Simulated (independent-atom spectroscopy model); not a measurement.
Calculated for a thin film: kinematic factor at the mean atomic weight, Rutherford cross section in the laboratory frame with L'Ecuyer screening, area = atoms × cross section. Energy loss, isotope splitting and nuclear resonances are left out, resolution is ideal, and atoms about as light as the ion give no peak. Conditions: 0.1 MeV ¹H ions, scattering angle 170°.

Question: Which composition gives this spectrum?

| energy (keV) | relative intensity |
| --- | --- |
| 64.0 | 0.70 |
| 97.8 | 100.0 |

In this model the signal per atom, relative to the largest, is 0.00352 for the peak at 64.0, 1.00 for the peak at 97.8.

A. HfBe₂
B. HfBe
C. Hf₂Be₁₇
D. HfBe₁₃

Answer: A. Assignments: 64.0 Be, 97.8 Hf. Intensity over signal per atom gives Be 0.70/0.00352 ≈ 200, Hf 100.0/1.00 ≈ 100, in the ratio 2 : 1.
